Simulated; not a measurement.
The relaxed structure here is a generated cell of Pt: the first start was made by placing the elements on the sites of a structure type, and the end was not matched to a known phase here, so it may be hypothetical. Known forms of Pt include space group No. 225.

A relaxed structure of Pt. Level of theory: PBEsol (plane waves to 420 eV, PAW, scalar-relativistic).

```
CELL_PARAMETERS angstrom
      2.75153     0.00000     0.00000
     -1.37576     2.38289     0.00000
      0.00000     0.00000     9.19788
ATOMIC_POSITIONS crystal
  Pt 0.00000 0.00000 0.00000
  Pt 0.00000 0.00000 0.50000
  Pt 0.33333 0.66667 0.25000
  Pt 0.66667 0.33333 0.75000
```

Task: Determine the symmetry and give the standard cell with its independent sites.

Result: Space group P6₃/mmc (No. 194); a = b = 2.752 Å, c = 9.198 Å, α = β = 90.00°, γ = 120.00°

```csv
atom,site,symmetry,x,y,z
Pt,2a,-3m.,0.0000,0.0000,0.0000
Pt,2c,-6m2,0.3333,0.6667,0.2500
```

This is the AFLOW prototype A_hP4_194_ac (A3', as in La).

Task: Give the shortest distances between elements (the closest pairs, up to four, under 3.6 Å).

Result: Pt–Pt 2.75 Å.

```json
{
 "volume_per_atom": "15.08 Å³",
 "band_gap": "no gap (metallic)",
 "Density of states at the Fermi level": "about 1.9 states/eV/atom (0.05 eV Fermi–Dirac broadening, 19×19×5 k-mesh)"
}
```

No spin polarisation in the result.

The run could not lose the symmetry of its start: the end is stationary, and may be a saddle point rather than a minimum.

All atoms sit on sites fixed by symmetry, so only the cell could relax.
